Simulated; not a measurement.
AgF2:
```yaml
crystal:
  lattice:
    - [5.12791, 0.00000, 0.00000]
    - [0.00000, 5.61049, 0.00000]
    - [-0.00004, 0.00000, 5.73734]
  atoms:
    - { symbol: Ag, position: [0.50000, 0.00000, 0.50000] }
    - { symbol: Ag, position: [0.50000, 0.50000, 0.00000] }
    - { symbol: Ag, position: [0.00000, 0.50000, 0.50000] }
    - { symbol: Ag, position: [0.00000, 0.00000, 0.00000] }
    - { symbol: F, position: [0.68469, 0.30412, 0.63063] }
    - { symbol: F, position: [0.31531, 0.69588, 0.36937] }
    - { symbol: F, position: [0.31531, 0.80412, 0.86937] }
    - { symbol: F, position: [0.68469, 0.19588, 0.13063] }
    - { symbol: F, position: [0.18469, 0.19588, 0.36937] }
    - { symbol: F, position: [0.81531, 0.80412, 0.63063] }
    - { symbol: F, position: [0.81531, 0.69588, 0.13063] }
    - { symbol: F, position: [0.18469, 0.30412, 0.86937] }
```
The run started spin-polarised and ended antiferromagnetic.

Relaxed with r²SCAN+D4.

Task: Give charges, moments and volumes of the independent atoms from Bader basins, r²SCAN+D4 in a plane-wave PAW code.

Result: 

```json
[
 {"atom": "Ag1", "Bader moment (μB)": "-0.49", "Bader charge (e)": "+1.29", "Bader volume (Å³)": "15.3"},
 {"atom": "Ag3", "Bader moment (μB)": "0.49", "Bader charge (e)": "+1.29", "Bader volume (Å³)": "15.3"},
 {"atom": "F5", "Bader moment (μB)": "0.00", "Bader charge (e)": "-0.64", "Bader volume (Å³)": "13.0"}
]
```

Space group Pbca. The first step of the workflow began from a Materials Project structure, measured or hypothetical; the Crystallography Open Database files this formula in space group No. 61, but the cells were not matched. Whether it is the stable phase at ambient conditions was not checked. The r²SCAN+D4 relaxation kept the symmetry of its start, as lowered by the spin order; whether a distortion lowers the energy is not shown. Spin order of the final state: antiferromagnetic, the only order obtained, not a proven ground state. Other orbital occupations within this spin state were not tried. No Hubbard U is applied.

Potentials: the later of the program's two PAW sets.
